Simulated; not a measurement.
TiC₂:
```cif
data_C2Ti
_chemical_formula_sum 'Ti1 C2'
_space_group_name_H-M_alt 'P6/mmm'
_space_group_IT_number 191
_space_group_name_Hall '-P 6 2'
_cell_length_a 2.66071
_cell_length_b 2.66071
_cell_length_c 3.75920
_cell_angle_alpha 90.000
_cell_angle_beta 90.000
_cell_angle_gamma 120.000
loop_
_atom_site_label
_atom_site_type_symbol
_atom_site_symmetry_multiplicity
_atom_site_Wyckoff_symbol
_atom_site_fract_x
_atom_site_fract_y
_atom_site_fract_z
_atom_site_occupancy
Ti1 Ti 1 a 0.00000 0.00000 0.00000 1
C1 C 2 d 0.33333 0.66667 0.50000 1
```

Relaxed with PBEsol.

Question: Decompose the optical modes at the zone centre into irreducible representations, and say which are infrared and Raman allowed.

Answer: Point group 6/mmm: Γ_opt = A2u + B1g + E1u + E2g. Infrared: A2u, E1u. Raman: E2g.

Question: Assign frequencies (DFPT, PBEsol (plane waves, PAW)).

Answer: B1g 449i, E1u 84, A2u 419, E2g 1120 cm⁻¹.

Subscripts of B labels follow the axes of the standard setting.

The start of the workflow was typed in or built on a structure type; neither database checked (COD, Materials Project) lists it. Its standing as an ambient phase is unchecked. The PBEsol relaxation kept the symmetry of its start. At this level the phase is dynamically unstable (imaginary phonons). No spin polarisation was allowed. The volume moved by 18 % from the start of the relaxation. Its formation energy is positive at this level, so the cell may be metastable or incomplete. As this level gives no gap, phonon frequencies hold no LO–TO term and depend on the k-mesh and smearing (Fermi–Dirac, 0.1 eV here).

Potentials: the earlier of the program's two PAW sets. The files were generated under PBE; for other functionals the program regenerates the frozen cores, and for LDA and PBEsol the local potential too.
